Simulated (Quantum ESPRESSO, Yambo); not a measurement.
A free-standing MoSe₂ monolayer (symmetry P-6m2, slab cell 16.3 Å high): one geometry, one set of PBE (stringent potentials; Quantum ESPRESSO, PseudoDojo norm-conserving, 104 Ry, scalar-relativistic) orbitals, self-energies from Yambo (6×6×1 Γ-centred k mesh, bands 20 to 122 and a 6 Ry block in the screening, 122 bands in G with the Bruneval-Gonze terminator, plasmon pole fitted at 27.2 eV, slab-truncated Coulomb interaction, stochastic integration of W near q = 0).

| level | gap K → K (eV) |
|---|---|
| PBE (Quantum ESPRESSO) | 1.55 |
| exchange only (Hartree-Fock self-energy on PBE orbitals) | 6.18 |
| G0W0@PBE, plasmon pole | [?] |

Problem. Complete the blanks.

Solution. 
- G0W0@PBE, plasmon pole, gap K → K (eV): 2.25

Bare exchange has no screening and gives the widest gap.

Convergence of the G0W0 settings was not tested.

Spin-orbit coupling is not included.

Geometry relaxed with PBE+D3(BJ); primitive cell a = b = 3.2834 Å, c = 16.3000 Å, α = β = 90.00°, γ = 120.00°.
